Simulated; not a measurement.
Here is the system:

LiZnPS4:
```cif
data_LiPS4Zn
_chemical_formula_sum 'Li1 Zn1 P1 S4'
_space_group_name_H-M_alt 'P 1'
_space_group_IT_number 1
_cell_length_a 6.09320
_cell_length_b 6.09320
_cell_length_c 6.09320
_cell_angle_alpha 123.209
_cell_angle_beta 123.209
_cell_angle_gamma 84.526
loop_
_space_group_symop_operation_xyz
  'x, y, z'
loop_
_atom_site_label
_atom_site_type_symbol
_atom_site_fract_x
_atom_site_fract_y
_atom_site_fract_z
_atom_site_occupancy
Li1 Li 0.50000 0.50000 0.00000 1
Zn1 Zn 0.00000 0.00000 0.00000 1
P1 P 0.25000 0.75000 0.50000 1
S1 S 0.92572 0.85467 0.51219 1
S2 S 0.14533 0.65752 0.07104 1
S3 S 0.34248 0.41353 0.48781 1
S4 S 0.58647 0.07428 0.92896 1
```

This is the HSE06-relaxed structure.

All from DFT-HSE06 with PAW potentials, unless another level is named. Give the band gap.

3.91 eV (indirect).

Give the smallest direct gap on the standard path.

4.32 eV.

And the conduction-band minimum?

at M.

Give the valence-band maximum.

at X.

Space group I-4. The first step of the workflow began from a Materials Project structure, measured or hypothetical; the Crystallography Open Database files this formula in space group No. 82, but the cells were not matched. Its standing as an ambient phase is unchecked. The HSE06 relaxation kept the symmetry of its start; its stability against distortions is not shown here. The hybrid was solved on a coarse mesh, the path and, where they were found, the r²SCAN edge points; its band edges are the extreme levels among these.

Potentials: the later of the program's two PAW sets.
